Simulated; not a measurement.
Gd$_{2}$SO$_{2}$ in space group P-3m1 (No. 164; Gd on 2d, O on 2d, S on 1a), the unnamed program at the r²SCAN level (PAW). The conduction-band minimum lies at Γ, with 1 equivalent valley. Second derivatives d²E/dk² of the lowest band at one valley (eV·Å²), along Cartesian directions:

```tsv
direction	d²E/dk²
[100]	6.910
[010]	6.910
[001]	7.188
[110]	6.910
[101]	7.048
[011]	7.047
```

Task: Find the principal effective masses, the density-of-states mass and the conductivity mass.

Result: Off-diagonal terms follow from H_xy = H[110] − (H_xx + H_yy)/2, and m*/mₑ = 7.620 eV·Å² over each eigenvalue: 1.1, 1.1, 1.1. One valley's DOS mass (m₁m₂m₃)^(1/3) = 1.1, conductivity mass 3/(Σ 1/mᵢ) = 1.1 mₑ.

Task: What effective density of states Nc follows at 300 K for parabolic valleys?

Result: Nc = 2.509e19 × 1 × (1.1)^(3/2) / 2 (one spin channel) ≈ 1.4e19 cm⁻³.

The workflow started from an entry of the Crystallography Open Database (COD, 293 K). Whether it is the stable phase at ambient conditions was not checked. The r²SCAN relaxation kept the symmetry of its start; its stability against distortions is not shown here. Spin order of the final state: ferromagnetic, which is not the lowest state found: on a coarse mesh, a start with antiparallel Gd moments ended slightly lower in energy (−20747.367 against −20747.357 eV per cell). The masses and the single spin channel in Nc hold for the ferromagnetic state only. Caveat: open 4f shells can settle in a state that is not the lowest. Other orbital occupations within this spin state were not tried. No Hubbard U is applied. Spin–orbit coupling is left out wherever it is not named.

Potentials: the later of the program's two PAW sets.

Edges and masses are those of Kohn–Sham bands, whose gap is no quasiparticle gap.
